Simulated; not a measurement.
LiSn:
Space group P2/m (No. 10); a = 5.1631 Å, b = 3.2284 Å, c = 7.8050 Å, α = 90.00°, β = 105.74°, γ = 90.00°

```json
[
 {"atom": "Li", "site": "2n", "symmetry": "m", "x": "0.2623", "y": "0.5000", "z": "0.3281"},
 {"atom": "Li", "site": "1e", "symmetry": "2/m", "x": "0.5000", "y": "0.5000", "z": "0.0000"},
 {"atom": "Sn", "site": "2m", "symmetry": "m", "x": "0.2474", "y": "0.0000", "z": "0.6612"},
 {"atom": "Sn", "site": "1a", "symmetry": "2/m", "x": "0.0000", "y": "0.0000", "z": "0.0000"}
]
```

Relaxed at zero pressure with PBE (plane waves, PAW).

**Question.** The volume is raised by 9 % and shape and atoms relax at that volume. What pressure results, and how do the axes share the change?

**Answer.** -2.4 GPa; a 4.0 %, b 1.2 %, c 3.3 %; the energy rises by 15 meV/atom.

**Question.** Give the new structure.

**Answer.** 
Space group P2/m (No. 10); a = 5.368 Å, b = 3.268 Å, c = 8.065 Å, α = 90.00°, β = 105.29°, γ = 90.00°

```
atom  site  symmetry       x       y       z
----  ----  --------  ------  ------  ------
Li      2n         m  0.2720  0.5000  0.3269
Li      1e       2/m  0.5000  0.5000  0.0000
Sn      2m         m  0.2316  0.0000  0.6601
Sn      1a       2/m  0.0000  0.0000  0.0000
```

The phase is kept; no other phase was compared at this pressure.

The workflow started from a Materials Project entry (that database holds measured and hypothetical structures alike); the Crystallography Open Database files this formula in space group No. 10, but the cells were not matched. Its standing as an ambient phase is unchecked. The cell was relaxed with PBE under the symmetry of its start; whether a distortion lowers the energy is not shown. Axis ratios of metals converge slowly with the k-mesh, so a and c are less sure than the volume. Scalar-relativistic: spin–orbit coupling is off unless named, which matters more the heavier the elements.

Potentials: the later of the program's two PAW sets.
